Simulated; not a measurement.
ZnCl$_{2}$ in space group P4_2/nmc (No. 137; Zn on 2a, Cl on 4d) under volume change, LDA (plane waves, PAW), shape and atoms relaxed at each volume.

```
V (Å³/atom)  E − E(relaxed) (meV/atom)  P (GPa)  gap on the k-mesh (eV)
-----------  -------------------------  -------  ----------------------
20.109                            16.2     3.06                    3.67
20.771                             6.4     1.74                    3.65
21.434                             1.4     0.73                    3.65
22.097                             0.0     0.00                    3.65
22.760                             1.2    -0.52                    3.66
23.423                             4.0    -0.85                    3.68
24.086                             7.8    -1.03                    3.71
```

Question: What does a third-order Birch–Murnaghan fit give for V₀, B₀ and B′?

Answer: V₀ = 22.10 Å³/atom, B₀ = 20.2 GPa, B′ = 10.9.

The first step of the workflow began from a Materials Project structure, measured or hypothetical; the Crystallography Open Database files this formula in space group No. 137, but the cells were not matched. Its standing as an ambient phase is unchecked. The LDA relaxation kept the symmetry of its start; its stability against distortions is not shown here. A crystal of weakly bound layers computed without a dispersion correction: the cell and the soft elastic constants depend strongly on that.

Potentials: the later of the program's two PAW sets.
